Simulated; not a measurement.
MgS (zinc blende, F-43m) under volume change, the unnamed program at the r²SCAN level (PAW), scaled uniformly.

| V (Å³/atom) | E − E(relaxed) (meV/atom) | P (GPa) | gap on the k-mesh (eV) |
|---|---|---|---|
| 20.645 | 40.3 | 6.83 | 4.35 |
| 21.326 | … | … | … |
| 22.007 | 4.0 | 1.95 | 4.31 |
| 22.687 | 0.0 | 0.01 | 4.14 |
| 23.368 | 3.6 | -1.66 | 3.99 |
| 24.049 | … | … | … |
| 24.729 | 29.7 | -4.34 | 3.70 |

### Question
What belongs in the gaps?

### Answer

- 24.049, E − E(relaxed) (meV/atom): 13.8
- 24.049, P (GPa): -3.10
- 24.049, gap on the k-mesh (eV): 3.84
- 21.326, E − E(relaxed) (meV/atom): 17.0
- 21.326, P (GPa): 4.20
- 21.326, gap on the k-mesh (eV): 4.37

### Question
What does a third-order Birch–Murnaghan fit give for V₀, B₀ and B′?

### Answer
V₀ = 22.69 Å³/atom, B₀ = 59.9 GPa, B′ = 4.0.

A made-up cell: these elements were put on the sites of a structure type; the Crystallography Open Database copy checked does not list it. COD files the formula under space group No. 225, so this cell is another polymorph or a model. Whether it is the stable phase at ambient conditions was not checked. The cell was relaxed with r²SCAN under the symmetry of its start; whether a distortion lowers the energy is not shown.

Potentials: the later of the program's two PAW sets.
